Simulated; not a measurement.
Problem. InPt₃ (Cu3Au type, Pm-3m) is relaxed with PBE in a plane-wave PAW code. What lattice parameters of the conventional cell result?

Solution. a = 4.049 Å.

The workflow started from an entry of the Crystallography Open Database (COD). Whether it is the stable phase at ambient conditions was not checked. The cell was relaxed with PBE under the symmetry of its start; its stability against distortions is not shown here. The run is not spin-polarised. Scalar-relativistic: spin–orbit coupling is off unless named, which matters more the heavier the elements.

Potentials: the later of the program's two PAW sets.
